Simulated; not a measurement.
**RuRh under strain**

All numbers below come from an electronic-structure code, DFT PBEsol, scalar-relativistic, plane waves, PAW. Run with 420 eV cutoff, 18×18×10 k-mesh, Gaussian smearing of 0.10 eV, no spin polarisation.

The relaxed crystal:

```xyz
2
Lattice="2.6890 0.0000 0.0000 -1.3445 2.3288 0.0000 0.0000 0.0000 4.2824" Properties=species:S:1:pos:R:3 pbc="T T T"
Ru    0.0000    0.0000    2.1412
Rh    1.3445    0.7763    0.0000
```

Deformation: all cell vectors scaled alike, the atoms relaxed, all within the symmetry that the strain leaves. Energies are extrapolated to zero smearing. Stress is positive in compression, on the Cartesian axes of the cell above.

| strain (%) | ΔE (meV/atom) | a (Å) | b (Å) | c (Å) | σxx (GPa) | σyy (GPa) | σzz (GPa) |
| --- | --- | --- | --- | --- | --- | --- | --- |
| -4.5 | 294.1 | 2.568 | 2.568 | 4.090 | 61.39 | 61.39 | 64.47 |
| -3.0 | ? | 2.608 | 2.608 | 4.154 | ? | ? | ? |
| -1.5 | 28.8 | 2.649 | 2.649 | 4.218 | 16.09 | 16.09 | 16.91 |
| +0.0 | 0.0 | 2.689 | 2.689 | 4.282 | 0.01 | 0.01 | 0.03 |
| +1.5 | 25.9 | 2.729 | 2.729 | 4.347 | -12.65 | -12.65 | -13.28 |
| +3.0 | ? | 2.770 | 2.770 | 4.411 | ? | ? | ? |
| +4.5 | 206.7 | 2.810 | 2.810 | 4.475 | -30.01 | -30.01 | -31.52 |

Problem. Fill in the row at -3.0 %.

Solution. ΔE 122.9 meV/atom; σxx 36.27 GPa; σyy 36.27 GPa; σzz 38.10 GPa.

Problem. Fill in the row at +3.0 %.

Solution. ΔE 97.5 meV/atom; σxx -22.50 GPa; σyy -22.50 GPa; σzz -23.62 GPa.

Time and hardware: 7 of the runs behind this (PBEsol single point; inputs of 2 atoms) took 10 to 14 s of wall time each (median 11 s), on one thread (processor not recorded). The program was a development build.
